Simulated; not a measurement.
According to PBE (plane waves, PAW), Hf2Si in the tetragonal phase (I4/mcm; Hf on 8h, Si on 4a) relaxes to a = 6.583 Å, c = 5.194 Å. Against the elements it lies at -0.74 eV/atom, with no fitted shifts.

Electronic character: metallic (no gap).

The first step of the workflow began from a Materials Project structure, measured or hypothetical; the Crystallography Open Database copy checked does not list it. Whether it is the stable phase at ambient conditions was not checked. Symmetry was held in the PBE relaxation; its stability against distortions is not shown here. The run is not spin-polarised. The references are the lowest solids computed at this level, not always the standard phases. Spin–orbit coupling is left out wherever it is not named.

Potentials: the earlier of the program's two PAW sets.
